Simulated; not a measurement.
**⁹³Nb nuclear quadrupole resonance in NbSi2**

Cell: a structure deposited in the COD, its atoms then relaxed with PBE in this cell.

```cif
data_NbSi2
_symmetry_space_group_name_H-M 'P6_222'
_symmetry_Int_Tables_number 180
_cell_length_a 4.8190
_cell_length_b 4.8190
_cell_length_c 6.5920
_cell_angle_alpha 90.000
_cell_angle_beta 90.000
_cell_angle_gamma 120.000
loop_
_atom_site_label
_atom_site_type_symbol
_atom_site_symmetry_multiplicity
_atom_site_Wyckoff_symbol
_atom_site_fract_x
_atom_site_fract_y
_atom_site_fract_z
Nb Nb 3 d 0.5000 0.0000 0.5000
Si Si 6 j 0.1591 0.3182 0.5000
```

One atom of each set is listed.

All values are calculated (DFT, r2SCAN, plane waves and PAW, scalar-relativistic, 500 eV cutoff, Γ-centred 8×8×5 k-points, Fermi–Dirac smearing 0.05 eV), not measured.

⁹³Nb: I = 9/2, Q = -320.0 mb (year-2017 value). Static lattice, zero field.

(1) At which frequencies do the ⁹³Nb NQR lines lie?

Results:

(1) For I = 9/2 and η = 0 the lines are |C_Q|/24 times 1, 2, 3 and 4; η shifts the lowest up most. At large η the states mix, and weaker lines appear at sums of the main ones; lines under 5 % of the strongest are left out.

| site | atoms | V_zz (10²¹ V/m²) | C_Q (MHz) | η | line frequencies (MHz) |
| --- | --- | --- | --- | --- | --- |
| Nb | 3 | 2.59 | -20.0 | 0.79 | 1.79, 2.21, 2.58, 3.17, 3.99 |

With no gap above 0.1 eV, as in a metal, the gradients can converge slowly in k. Without spin–orbit coupling (the program notes it for Nb) the gradients can shift by some per cent, and by up to a factor of two, as the program warns.

Time and hardware: the run behind this (9 atoms in its input) took 47 s on one thread of Arm Neoverse V2, with a peak memory of 0.65 GiB. Command: `dft run input.yaml --threads 1 --pin off --max-ram 3072MiB --backend cpu --events-out ev --progress --plain --runs-dir out`. The host was shared with other jobs. The program was a development build.
